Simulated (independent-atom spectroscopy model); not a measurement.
## Ion backscattering of SnAs

Material: SnAs, density 7.014 g/cm³ (from a cell in the Crystallography Open Database). Simulated ion backscattering from a thin film (Rutherford cross sections with L'Ecuyer screening, mean atomic weights, no energy loss or resonances); ideal resolution, and atoms about as light as the ion give no peak.

Conditions: 0.3 MeV ¹H ions, scattering angle 165°.

```
energy (keV)  assignment  relative intensity  kinematic factor  cross section (b/sr)
       284.6          As                44.1            0.9485                  15.9
       290.2          Sn               100.0            0.9672                  36.1
```

Q: How do the shares of the listed intensity compare with the atomic fractions?

A: Sn: 69.4 % of the intensity, 50.0 % of the atoms; As: 30.6 % of the intensity, 50.0 % of the atoms. The Rutherford cross section grows roughly as Z².
